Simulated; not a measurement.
Data:

Starting cell, SnO (space group Cmce):

```yaml
crystal:
  lattice:
    - [4.49949, -4.99556, 0.00000]
    - [4.49949, 0.00000, 0.00000]
    - [0.00000, 0.00000, 11.77622]
  atoms:
    - { symbol: Sn, position: [0.56141, 0.93859, 0.99724] }
    - { symbol: Sn, position: [0.06141, 0.93859, 0.99724] }
    - { symbol: Sn, position: [0.43859, 0.06141, 0.49724] }
    - { symbol: Sn, position: [0.93859, 0.06141, 0.49724] }
    - { symbol: Sn, position: [0.93870, 0.56130, 0.23199] }
    - { symbol: Sn, position: [0.43870, 0.56130, 0.23199] }
    - { symbol: Sn, position: [0.06130, 0.43870, 0.73199] }
    - { symbol: Sn, position: [0.56130, 0.43870, 0.73199] }
    - { symbol: O, position: [0.97826, 0.52174, 0.05172] }
    - { symbol: O, position: [0.47826, 0.52174, 0.05172] }
    - { symbol: O, position: [0.02174, 0.47826, 0.55172] }
    - { symbol: O, position: [0.52174, 0.47826, 0.55172] }
    - { symbol: O, position: [0.52185, 0.97815, 0.17751] }
    - { symbol: O, position: [0.02185, 0.97815, 0.17751] }
    - { symbol: O, position: [0.47815, 0.02185, 0.67751] }
    - { symbol: O, position: [0.97815, 0.02185, 0.67751] }
```

The atoms are displaced by Q × the pattern below (from a DFPT mode at Y = (0.5, 0.5, 0.0), largest move 1; Q in Å), at fixed cell. (q is in reciprocal vectors of the primitive cell; the cell shown is doubled to hold the pattern.)

| atom | x | y | z |
|---|---|---|---|
| Sn1 | -0.061 | 0.000 | 0.000 |
| Sn2 | 0.061 | 0.000 | 0.000 |
| Sn3 | -0.061 | 0.000 | 0.000 |
| Sn4 | 0.061 | 0.000 | 0.000 |
| Sn5 | 0.061 | 0.000 | 0.000 |
| Sn6 | -0.061 | 0.000 | 0.000 |
| Sn7 | 0.061 | 0.000 | 0.000 |
| Sn8 | -0.061 | 0.000 | 0.000 |
| O9 | -1.000 | 0.000 | 0.000 |
| O10 | 1.000 | 0.000 | 0.000 |
| O11 | -1.000 | 0.000 | 0.000 |
| O12 | 1.000 | 0.000 | 0.000 |
| O13 | 1.000 | 0.000 | 0.000 |
| O14 | -1.000 | 0.000 | 0.000 |
| O15 | 1.000 | 0.000 | 0.000 |
| O16 | -1.000 | 0.000 | 0.000 |

These are LDA (plane waves to 420 eV, PAW, scalar-relativistic) values and carry that method's errors. k mesh 10×10×3 (Γ-centred), Fermi-Dirac smearing 0.05 eV. The energy includes the smearing's −TS. SnO was relaxed with its symmetry unable to fall. The relaxation of SnO began in Cmc2_1 and ended in this group. This structure of SnO comes from the Materials Project and wasn't matched to a measured cell, so whether it has been observed is unchecked; the measured ambient cells at hand have space group No. 129. ΔE is measured from the undisplaced structure.

The scan covers Q from -0.440 to 0.440 Å in 13 points.

**Question.** Is this a single well or a double well?

**Answer.** A double well: the undisplaced structure is a maximum between two minima.

**Question.** By a smooth curve through the points, how far does the most displaced atom move to reach the deepest minimum?

**Answer.** 0.23 Å from zero.

**Question.** What is the energy change at Q = 0.440 Å?

**Answer.** 1139 meV/cell.

**Question.** By a smooth curve, how deep is the well, measured from the undisplaced structure?

**Answer.** 163 meV/cell, cell held fixed.

(For displaced atoms, the force is minus the slope of the energy, and its curvature is a force constant, which sets phonon frequencies.)
